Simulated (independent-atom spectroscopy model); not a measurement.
## YbCo₂Ge₂: photoelectron survey

Material: YbCo₂Ge₂, density 9.034 g/cm³ (from a DFT-relaxed cell). Peak areas are calculated for a homogeneous solid (computed cross sections, dipole angular factors, TPP-2M paths, tabulated binding energies of the elements, no chemical shifts). The TPP-2M gap parameter is set to 0, which shortens the paths if the solid is an insulator. At this photon energy non-dipole terms are ignored and TPP-2M is extrapolated. Listed are full shells bound by more than 14 eV, with kinetic energy above 150 eV and area above 1 % of the strongest (a doublet is listed only if both partners pass the cuts on binding and kinetic energy, and then whole if its stronger partner passes 1 %); Auger lines and the 2s levels of N, O and F are left out, and shallow levels are bands in real solids.

Conditions: photon energy 2984.3 eV, 54.7° between source and analyser.

```
binding energy (eV)  assignment  relative intensity
               24.1    Yb 5p3/2                 2.8
               29.2    Ge 3d5/2                 2.2
               29.8    Ge 3d3/2                 1.5
               30.3    Yb 5p1/2                 1.5
               52.0       Yb 5s                 1.5
               58.9    Co 3p3/2                 6.2
               59.9    Co 3p1/2                 3.3
              101.0       Co 3s                 6.4
              120.8    Ge 3p3/2                13.1
              124.9    Ge 3p1/2                 7.0
              180.1       Ge 3s                10.1
              182.4    Yb 4d5/2                25.1
              191.2    Yb 4d3/2                18.0
              339.7    Yb 4p3/2                20.6
              388.7    Yb 4p1/2                10.2
              480.5       Yb 4s                 8.1
              778.1    Co 2p3/2                43.0
              793.2    Co 2p1/2                22.5
              925.1       Co 2s                32.7
             1217.0    Ge 2p3/2                78.2
             1248.1    Ge 2p1/2                40.9
             1414.6       Ge 2s                39.2
             1528.0    Yb 3d5/2               100.0
             1576.0    Yb 3d3/2                69.5
             1950.0    Yb 3p3/2                43.0
             2173.0    Yb 3p1/2                16.5
             2398.0       Yb 3s                 9.0
```

**Question.** How do the shares of the listed intensity compare with the atomic fractions?

**Answer.** Yb: 51.5 % of the intensity, 20.0 % of the atoms; Ge: 30.4 % of the intensity, 40.0 % of the atoms; Co: 18.1 % of the intensity, 40.0 % of the atoms. Subshell cross sections and mean free paths differ from peak to peak.
